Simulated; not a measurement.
Relaxed ZrSiS (space group P4/nmm):

```
ZrSiS
1.0
    6.99600     0.00000     0.00000
    0.00000     3.49800     0.00000
    0.00000     0.00000     7.97281
Zr Si S
4 4 4
Direct
  0.00000   0.50000   0.72860
  0.50000   0.50000   0.72860
  0.25000   0.00000   0.27140
  0.75000   0.00000   0.27140
  0.00000   0.00000   0.00000
  0.50000   0.00000   0.00000
  0.25000   0.50000   0.00000
  0.75000   0.50000   0.00000
  0.25000   0.00000   0.62028
  0.75000   0.00000   0.62028
  0.00000   0.50000   0.37972
  0.50000   0.50000   0.37972
```

The atoms are displaced by Q × the pattern below (from a DFPT mode at X = (0.5, 0.0, 0.0), largest move 1; Q in Å), at fixed cell. It is one choice among 2 degenerate patterns. (q is in reciprocal vectors of the primitive cell; the cell shown is doubled to hold the pattern.)

| atom | x | y | z |
|---|---|---|---|
| Zr1 | 0.000 | -0.018 | 0.000 |
| Zr2 | 0.000 | 0.018 | 0.000 |
| Zr3 | 0.000 | -0.037 | 0.000 |
| Zr4 | 0.000 | 0.037 | 0.000 |
| Si5 | 0.000 | 0.098 | 0.000 |
| Si6 | 0.000 | -0.098 | 0.000 |
| Si7 | 0.000 | 0.199 | 0.000 |
| Si8 | 0.000 | -0.199 | 0.000 |
| S9 | 0.000 | 1.000 | 0.000 |
| S10 | 0.000 | -1.000 | 0.000 |
| S11 | 0.000 | 0.492 | 0.000 |
| S12 | 0.000 | -0.492 | 0.000 |

These are LDA (plane waves to 420 eV, PAW, scalar-relativistic) values and carry that method's errors. k mesh 7×13×6 (Γ-centred), Fermi-Dirac smearing 0.05 eV. With partly filled bands, energies and forces of such displacements shift with the k mesh and the smearing. ZrSiS is run without spin polarisation. ZrSiS was relaxed with its symmetry unable to fall.

At one point of the scan the forces (eV/Å) are:

```json
[
 {"atom": "Zr1", "Fx": "-0.004", "Fy": "-0.069", "Fz": "0.128"},
 {"atom": "Zr2", "Fx": "-0.004", "Fy": "0.069", "Fz": "0.128"},
 {"atom": "Zr3", "Fx": "0.004", "Fy": "-0.140", "Fz": "-0.032"},
 {"atom": "Zr4", "Fx": "0.004", "Fy": "0.140", "Fz": "-0.032"},
 {"atom": "Si5", "Fx": "0.013", "Fy": "0.116", "Fz": "0.003"},
 {"atom": "Si6", "Fx": "0.013", "Fy": "-0.116", "Fz": "0.003"},
 {"atom": "Si7", "Fx": "-0.012", "Fy": "0.235", "Fz": "0.001"},
 {"atom": "Si8", "Fx": "-0.012", "Fy": "-0.235", "Fz": "0.001"},
 {"atom": "S9", "Fx": "-0.014", "Fy": "1.351", "Fz": "-0.114"},
 {"atom": "S10", "Fx": "-0.014", "Fy": "-1.351", "Fz": "-0.114"},
 {"atom": "S11", "Fx": "0.014", "Fy": "0.662", "Fz": "0.014"},
 {"atom": "S12", "Fx": "0.014", "Fy": "-0.662", "Fz": "0.014"}
]
```

Problem. Which point is it?
A) Q = -0.233 Å
B) Q = -0.140 Å
C) Q = -0.187 Å
D) Q = -0.280 Å

Solution. B, Q = -0.140 Å

(For displaced atoms, the force is minus the slope of the energy, and its curvature is a force constant, which sets phonon frequencies.)
